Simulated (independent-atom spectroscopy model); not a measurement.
Peak areas are calculated for a homogeneous solid (computed cross sections, dipole angular factors, TPP-2M paths, tabulated binding energies of the elements, no chemical shifts). The TPP-2M gap parameter is 1.5 eV. At this photon energy non-dipole terms are ignored and TPP-2M is extrapolated. Listed are full shells bound by more than 14 eV, with kinetic energy above 150 eV and area above 1 % of the strongest (a doublet is listed only if both partners pass the cuts on binding and kinetic energy, and then whole if its stronger partner passes 1 %); Auger lines and the 2s levels of N, O and F are left out, and shallow levels are bands in real solids. Conditions: photon energy 5414.7 eV, 54.7° between source and analyser; density 5.85 g/cm³.

Question: Every element of the compound shows at least one peak. Which elements are present, and in what ratio?

| binding energy (eV) | relative intensity |
| --- | --- |
| 40.4 | 2.9 |
| 41.9 | 2.1 |
| 63.9 | 8.6 |
| 103.3 | 12.9 |
| 109.8 | 4.0 |
| 169.4 | 5.4 |
| 405.2 | 10.9 |
| 411.9 | 7.7 |
| 573.0 | 17.9 |
| 583.4 | 12.8 |
| 618.4 | 30.1 |
| 652.6 | 16.6 |
| 772.0 | 18.2 |
| 820.8 | 39.7 |
| 870.8 | 21.9 |
| 1006.0 | 21.5 |
| 3538.0 | 100.0 |
| 3727.0 | 51.2 |
| 4018.0 | 32.7 |
| 4341.0 | 88.4 |
| 4612.0 | 39.7 |
| 4939.0 | 16.8 |

In this model the signal per atom, relative to the largest, is 0.884 for the peak at 4341.0, 1.00 for the peak at 3538.0.

Answer: CdTe. Assignments: 40.4 Te 4d5/2, 41.9 Te 4d3/2, 63.9 Cd 4p, 103.3 Te 4p, 109.8 Cd 4s, 169.4 Te 4s, 405.2 Cd 3d5/2, 411.9 Cd 3d3/2, 573.0 Te 3d5/2, 583.4 Te 3d3/2, 618.4 Cd 3p3/2, 652.6 Cd 3p1/2, 772.0 Cd 3s, 820.8 Te 3p3/2, 870.8 Te 3p1/2, 1006.0 Te 3s, 3538.0 Cd 2p3/2, 3727.0 Cd 2p1/2, 4018.0 Cd 2s, 4341.0 Te 2p3/2, 4612.0 Te 2p1/2, 4939.0 Te 2s. Intensity over signal per atom gives Te 88.4/0.884 ≈ 100, Cd 100.0/1.00 ≈ 100, in the ratio 1 : 1.
